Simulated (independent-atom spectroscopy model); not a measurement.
GdCo₂B₂C: ion backscattering

Material: GdCo₂B₂C, density 7.867 g/cm³ (from a DFT-relaxed cell). Simulated ion backscattering from a thin film (Rutherford cross sections with L'Ecuyer screening, mean atomic weights, no energy loss or resonances); ideal resolution, and atoms about as light as the ion give no peak.

Conditions: 2 MeV ⁷Li ions, scattering angle 120°.

```
energy (keV)  assignment  relative intensity  kinematic factor  cross section (b/sr)
         186           B                0.65            0.0929                0.0670
         259           C                0.55            0.1297                 0.114
        1397          Co                35.6            0.6983                  3.69
        1749          Gd               100.0            0.8746                  20.8
```
